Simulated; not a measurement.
The cell whose phonons are given is a generated cell of TiSi2: the first start was made by placing the elements on the sites of a structure type, and the end was not matched to a known phase here, so it may be hypothetical. Known forms of TiSi2 include space group No. 63, 70.

Phonons of a relaxed structure of TiSi2 by density-functional perturbation theory (low response-accuracy setting, no LO–TO term) at Γ and zone-boundary points with q components 0 or ½ of the primitive reciprocal vectors. Level of theory: PBEsol (plane waves to 420 eV, PAW, scalar-relativistic). Γ-centred k-mesh 12×12×12, Fermi–Dirac smearing 0.05 eV. The values are rounded to 5 cm⁻¹; in metals and narrow-gap cells they move by 10 % and more with mesh and smearing.

```xyz
3
Lattice="0.0000 2.9399 2.9399 2.9399 0.0000 2.9399 2.9399 2.9399 0.0000" Properties=species:S:1:pos:R:3 pbc="T T T"
Ti     0.0000     0.0000     0.0000
Si     1.4700     1.4700     1.4700
Si     4.4099     4.4099     4.4099
```

Space group Fm-3m (No. 225), fluorite type.

```
q                    wavenumbers (cm⁻¹; i marks imaginary)
-----------  ---------------------------------------------
Γ                               0 (×3), 190 (×3), 310 (×3)
L (½, 0, 0)  145i, 135i (×2), 200 (×2), 255, 320 (×2), 330
X (½, ½, 0)   225i (×2), 185, 215 (×2), 225, 265, 370 (×2)
```

Question: What do these wavenumbers say about the structure?

Answer: It is dynamically unstable: imaginary modes at L (½, 0, 0) (145i cm⁻¹), X (½, ½, 0) (225i cm⁻¹).

Question: The atoms are displaced along the most unstable mode at X (½, ½, 0) (one member of a degenerate set) (largest move 0.15 Å) and cell and atoms are relaxed. What results?

Answer: The pattern moves Ti by 1.00, Si by 0.96 (largest amplitude of each element, relative to the largest of all) and lowers the symmetry to Cmcm (No. 63) in a cell of 6 atoms. On relaxation it does not go back: it reaches Cmcm (No. 63), 0.32 eV/atom below the parent; volume -2.0 %.

TiSi$_{2}$ is modelled in the orthorhombic space group Cmcm (No. 63), Pearson symbol oS12. This is not the known C49 (ZrSi2-type) form, which shares the space group and Pearson symbol but has all its atoms on 4c sites; the cell here may be hypothetical. Lattice parameters: a = 6.015 Å, b = 6.568 Å, c = 5.042 Å, α = β = γ = 90.00°. Ti on 4c sees 4 Si at 2.534 Å and 4 Si at 2.692 Å. Si on 8e sees 1 Si at 2.354 Å and 2 Si at 2.521 Å and 2 Ti at 2.534 Å and 2 Ti at 2.692 Å. (Neighbours: up to the widest gap in distance over summed covalent radii, below 1.35, at either atom; cation-cation and far metal-metal contacts left out.)
(The calculation used a cell of 6 atoms; values per cell refer to that cell.)

Question: The atoms are displaced along the most unstable mode at L (½, 0, 0) (largest move 0.15 Å) and cell and atoms are relaxed. What results?

Answer: The pattern moves Ti by 1.00, Si by 0.94 (largest amplitude of each element, relative to the largest of all) and lowers the symmetry to R-3m (No. 166) in a cell of 6 atoms. On relaxation it does not go back: it reaches R-3m (No. 166), 0.23 eV/atom below the parent; volume -10.1 %.

```cif
data_Si12Ti6
_chemical_formula_sum 'Ti6 Si12'
_space_group_name_H-M_alt 'R-3m :H'
_space_group_IT_number 166
_space_group_name_Hall '-R 3 2"'
_cell_length_a 4.17983
_cell_length_b 4.17983
_cell_length_c 18.10939
_cell_angle_alpha 90.000
_cell_angle_beta 90.000
_cell_angle_gamma 120.000
loop_
_atom_site_label
_atom_site_type_symbol
_atom_site_symmetry_multiplicity
_atom_site_Wyckoff_symbol
_atom_site_fract_x
_atom_site_fract_y
_atom_site_fract_z
_atom_site_occupancy
Ti1 Ti 6 c 0.00000 0.00000 0.28174 1
Si1 Si 6 c 0.00000 0.00000 0.13623 1
Si2 Si 6 c 0.00000 0.00000 0.42736 1
```
(The calculation used a cell of 6 atoms; values per cell refer to that cell.)

No spin polarisation in the result. A magnetic state may lie lower.
